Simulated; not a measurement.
**Al3Ni2Pt: rattling a relaxed structure**

It was reached by relaxing an invented guess, and it needn't be the stable form of this composition.

Level of theory: DFT PBE, scalar-relativistic, plane waves, PAW. Cutoff 420 eV; k points 12×12×6 on the computed 6-atom cell (Γ-centred); Gaussian smearing, width 0.10 eV; no spin polarisation.

The cell below (6 atoms, space group P3m1 (No. 156)) is relaxed within its symmetry.

```yaml
crystal:
  lattice:
    - [5.17354, 0.00000, 0.00000]
    - [-2.58677, 4.48041, 0.00000]
    - [0.00000, 0.00000, 5.84270]
  atoms:
    - { symbol: Al, position: [0.50239, 0.49761, 0.21193] }
    - { symbol: Al, position: [0.50239, 0.00478, 0.21193] }
    - { symbol: Al, position: [0.99522, 0.49761, 0.21193] }
    - { symbol: Ni, position: [0.33333, 0.66667, 0.51643] }
    - { symbol: Ni, position: [0.33333, 0.66667, 0.90975] }
    - { symbol: Pt, position: [0.00000, 0.00000, 0.33083] }
```

For the test a repeat of it with 12 atoms (edges 5.17, 5.84, 8.96 Å) was strained at random (σ = 1.5 % a component), the atoms were moved at random (σ = 0.05 Å), and all was relaxed again on a coarse 4×4×4 mesh (in the run’s order of axes) with 0.20 eV smearing, with no symmetry imposed.

Spin–orbit coupling, which can matter for Pt, is left out. Trial moments died out on the coarse mesh, so the last step has no spin; another magnetic start might hold.

**Question.** Is the structure stable against such a distortion?

**Answer.** It doesn't return. The energy falls by 914 meV/atom on that mesh, the volume changes by -39.5 %, and the end has space group P1 (No. 1) at a loose tolerance. Relaxed again on a 10×8×6 mesh with 0.10 eV smearing, the new structure lies 916 meV/atom below the first (mesh in the axes of the run's cell; the cell below is made exact in the group named). Space group P1 (No. 1), triclinic, a = 4.375 Å, b = 5.141 Å, c = 7.413 Å, α = 91.6°, β = 99.5°, γ = 94.1°. Around Al on its first site lie 4 Ni at 2.43–2.55 Å, 4 Al at 2.62–2.97 Å, 2 Pt at 2.64–2.65 Å and 1 Pt at 2.89 Å; Al on its second site is surrounded by 4 Ni at 2.34–2.40 Å, 2 Pt at 2.53–2.57 Å and 5 Al at 2.79–3.03 Å; Ni on its first site is surrounded by 6 Al at 2.40–2.62 Å, 2 Pt at 2.59–2.67 Å, 1 Ni at 2.60 Å, 1 Ni at 2.78 Å and 1 Al at 2.79 Å; around Pt on its first site lie 5 Al at 2.53–2.68 Å, 4 Ni at 2.59–2.82 Å and 3 Al at 2.89–3.14 Å; 8 more sites not described.

```cif
data_structure
_symmetry_space_group_name_H-M 'P1'
_symmetry_Int_Tables_number 1
_cell_length_a 4.3752
_cell_length_b 5.1413
_cell_length_c 7.4132
_cell_angle_alpha 91.619
_cell_angle_beta 99.525
_cell_angle_gamma 94.147
_cell_volume 163.89
loop_
_atom_site_label
_atom_site_type_symbol
_atom_site_symmetry_multiplicity
_atom_site_Wyckoff_symbol
_atom_site_fract_x
_atom_site_fract_y
_atom_site_fract_z
_atom_site_occupancy
Al1 Al 1 a 0.49411 0.94311 0.13874 1
Al2 Al 1 a 0.85337 0.33513 0.68048 1
Al3 Al 1 a 0.58229 0.45754 0.05791 1
Al4 Al 1 a 0.05965 0.82951 0.56779 1
Al5 Al 1 a 0.03952 0.26824 0.34172 1
Al6 Al 1 a 0.60400 0.80180 0.77794 1
Ni1 Ni 1 a 0.52556 0.03010 0.46825 1
Ni2 Ni 1 a 0.36803 0.22615 0.76331 1
Ni3 Ni 1 a 0.02230 0.76779 0.24023 1
Ni4 Ni 1 a 0.13045 0.65935 0.89650 1
Pt1 Pt 1 a 0.56197 0.53747 0.40159 1
Pt2 Pt 1 a 0.97310 0.14380 0.99888 1
```

Wall-clock times, where recorded: PBE single point (2 runs, 6 to 12 atoms), 4 to 5 s each; PBE cell relaxation (6 atoms), 24 s. They ran on 4 threads of AMD EPYC 9R45 (Zen 5). Launch command: `dft run input.yaml --threads 4 --pin off --max-ram 8192MiB --backend cpu --events-out ev --progress --plain --runs-dir out`. Each time covers all that its run computed. The hosts were shared, so the times are rough. The program was a development build.
